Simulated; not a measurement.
A generated cell, not matched to a known phase here, of NbP: I4₁md (No. 109), tI8; a = b = 3.347 Å, c = 11.427 Å, α = β = γ = 90.00°; Nb 4a (0.000, 0.000, 0.749); P 4a (0.000, 0.000, 0.167). Calculation: PBE (plane waves to 420 eV, PAW, scalar-relativistic). Element references, the lowest calculated here: P (Cmce), Nb (Im-3m).

Problem. What formation energy of this I4₁md form of NbP from the elements does PBE give?

Solution. -1.04 eV/atom.

A lower structure of this composition may exist.

Static energies, no anion corrections, no zero-point energy. Values are rounded to 0.01 eV/atom. Not shown to be the ambient phase of their composition (a lower form may be missing, and a cell relaxed within its start's symmetry can be a saddle point): NbP (I4₁md). The compounds carry no spin polarisation.
